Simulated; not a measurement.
CsBrF from its elements: all-electron against pseudopotential results

```xyz
6
Lattice="-2.0739 2.0739 9.6637 2.0739 -2.0739 9.6637 2.0739 2.0739 -9.6637" Properties=species:S:1:pos:R:3 pbc="T T T"
Cs    0.0000    0.0000   12.9250
Cs    0.0000    0.0000    6.4024
Br    0.0000    0.0000    1.1909
Br    0.0000    0.0000   18.1365
F     0.0000    0.0000   15.7493
F     0.0000    0.0000    3.5780
```

The cell comes from a relaxation on PAW files under the same functional, begun from a database entry that needn't be the ground state.

All numbers are LDA results (scalar-relativistic) from the program, with a Γ-centred 7×7×7 k mesh, Fermi–Dirac smearing of 0.02 eV, no spin polarisation. Methods: LAPW: all electrons, basis error target 1 meV/atom; PAW: frozen-core files, cutoff 420 eV.

The elements are taken as Br solid Br2, Cs bcc, F F2 gas, each relaxed on PAW files under the same functional and computed by the same method as the compound; zero-point and thermal terms are left out. LDA tends to overbind the layered or molecular reference states.

Spin–orbit coupling is left out, which matters for the heavy atoms. The PAW files were made under PBE. 

Give the formation energy by each method, with the residual pressure at this cell and the LAPW gap.



```csv
method,ΔE(formation) (eV/atom),P at this cell (GPa),gap (eV)
LAPW,-1.950,-0.01,2.54
PAW,-1.953,-0.02,–
```

Give the LAPW value for one formula unit in kJ/mol.

-1.950 eV/atom × 3 atoms × 96.485 kJ/(mol·eV) = -564.4 kJ/mol, at zero temperature and without zero-point motion.

Time and hardware: of two timed runs behind this (inputs of 6 atoms), the shorter needed 19 s of wall time and the longer 5 min, on 2 threads of Arm Neoverse N1. Launch command: `dft run input.yaml --threads 2 --pin off --max-ram 5120MiB --backend cpu --events-out ev --progress --plain --runs-dir out`. The hosts were shared, and the program was a development build.
